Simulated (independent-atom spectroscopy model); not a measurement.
# X-ray reflectivity of WSe₂ / Sc / Al₂O₃

Simulated: specular X-ray reflectivity by Parratt recursion with Névot-Croce roughness and Henke factors; no beam divergence or background; θ is the grazing angle of incidence, not 2θ. Photon energy 10000 eV; layers from the top.

```
layer  density (g/cm³)  thickness (nm)  roughness of its top (nm)
 WSe₂             7.94              15                        0.3
   Sc             2.64            17.3                       0.29
Al₂O₃             3.95       substrate                       0.73
```

```
θ (°)  log₁₀ R
 0.07    -0.01
 0.09    -0.01
 0.11    -0.02
 0.13    -0.02
 0.15    -0.02
 0.17    -0.03
 0.19    -0.04
 0.21    -0.06
 0.23    -0.05
 0.25    -0.09
 0.27    -0.16
 0.29    -0.27
 0.31    -0.42
 0.33    -0.68
 0.35    -1.27
 0.37    -2.33
 0.39    -1.59
 0.41    -1.39
 0.43    -1.43
 0.45    -1.52
 0.47    -1.58
 0.49    -1.67
 0.51    -1.91
 0.53    -2.43
 0.55    -3.35
 0.57    -2.68
 0.59    -2.32
 0.61    -2.24
 0.63    -2.26
 0.65    -2.29
 0.67    -2.30
 0.69    -2.35
 0.71    -2.52
 0.73    -2.89
 0.75    -3.60
 0.77    -3.67
 0.79    -3.16
 0.81    -2.97
 0.83    -2.91
 0.85    -2.88
 0.87    -2.83
 0.89    -2.82
 0.91    -2.89
 0.93    -3.09
 0.95    -3.47
 0.97    -4.04
 0.99    -4.12
 1.01    -3.77
 1.03    -3.58
 1.05    -3.46
```

The reflectivity stays below one half from 0.31° on. Away from its ends the grid shows 4 minima deeper than 0.02 in log₁₀ R, and log₁₀ R is -3.5 at 1.05°.
